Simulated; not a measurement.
BeSe:
```cif
data_Be4Se4
_chemical_formula_sum 'Be4 Se4'
_space_group_name_H-M_alt 'F-43m'
_space_group_IT_number 216
_space_group_name_Hall 'F -4 2 3'
_cell_length_a 5.12859
_cell_length_b 5.12859
_cell_length_c 5.12859
_cell_angle_alpha 90.000
_cell_angle_beta 90.000
_cell_angle_gamma 90.000
loop_
_atom_site_label
_atom_site_type_symbol
_atom_site_symmetry_multiplicity
_atom_site_Wyckoff_symbol
_atom_site_fract_x
_atom_site_fract_y
_atom_site_fract_z
_atom_site_occupancy
Be1 Be 4 a 0.00000 0.00000 0.00000 1
Se1 Se 4 c 0.25000 0.25000 0.25000 1
```
(The calculation used a cell of 2 atoms; values per cell refer to that cell.)

This is the PBEsol-relaxed structure.

### Question
All from DFT-PBEsol with PAW potentials, unless another level is named. Predict the hole effective mass, band 3 of 3 at the edge.

### Answer
0.23 along [100], 0.16 along [110], 0.15 along [111] (mₑ).

### Question
Next, the smallest direct gap on the standard path?

### Answer
4.29 eV.

### Question
What about the hole effective mass, band 1 of 3 at the edge?

### Answer
0.46 along [100], 3.6 along [110], 1.1 along [111] (mₑ).

### Question
Give the electron effective mass with spin–orbit coupling.

### Answer
0.26, 0.26, 0.84 mₑ (principal values).

### Question
And the gap with spin–orbit coupling?

### Answer
2.32 eV.

### Question
Predict the conduction-band minimum.

### Answer
at X (3 equivalent valleys).

The PBEsol relaxation kept the symmetry of its start. Scalar-relativistic: spin–orbit coupling is off unless named, which matters more the heavier the elements.

Potentials: the earlier of the program's two PAW sets. The files were generated under PBE; for other functionals the program regenerates the frozen cores, and for LDA and PBEsol the local potential too.
